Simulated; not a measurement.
Collinear states of Rh3Pb

Level of theory: DFT r2SCAN, scalar-relativistic, plane waves, PAW.

```
Rh Pb
1.0
    -2.03748    2.03748    3.83300
     2.03748   -2.03748    3.83300
     2.03748    2.03748   -3.83300
Rh Pb
3 1
Cartesian
  0.0000 2.0375 1.9165
  2.0375 0.0000 1.9165
  0.0000 0.0000 3.8330
  0.0000 0.0000 0.0000
```

The plane-wave cutoff is 500 eV and the Γ-centred k-mesh is 14×14×14. The occupation rule is Gaussian smearing, 0.1 eV, the list of starting moments (μB, in atom order) is 2.5 2.5 2.5 0 and the check for lower electronic states after the SCF is off.

All runs keep this geometry, which isn't relaxed for the lowest state (largest force there 0.000 eV/Å, pressure -1.2 GPa) and needn't be a stable compound; relaxing each order can shift differences of a few meV. r2SCAN tends to overstate moments in metals, so a weak moment here may be absent in the real material. Site moments are spin moments in atom-centred spheres that scale with the neighbour distance. The states are those that the runs reached from these starts; a lower one can exist. No antiferromagnetic start is among these.

Problem. Starts tried: no spin; large parallel starting moments. Which state comes out lowest, and what are the moments?

Solution. The lowest state is ferromagnetic, reached from the start “large parallel starting moments”, with site moments (μB) Rh +0.28 (×2), Rh +0.53.

```
                          start ends energy above lowest (meV/atom) site moments (μB) gap on mesh (eV) P (GPa)
                        no spin non-magnetic                            7.37           none over 0.05             metal     -1.6
large parallel starting moments ferromagnetic                            0.00  Rh +0.28 (×2), Rh +0.53             metal     -1.2
```

Cost: 2 runs of about 7.1 core-minutes in all, on Arm Neoverse V2 (shared hosts).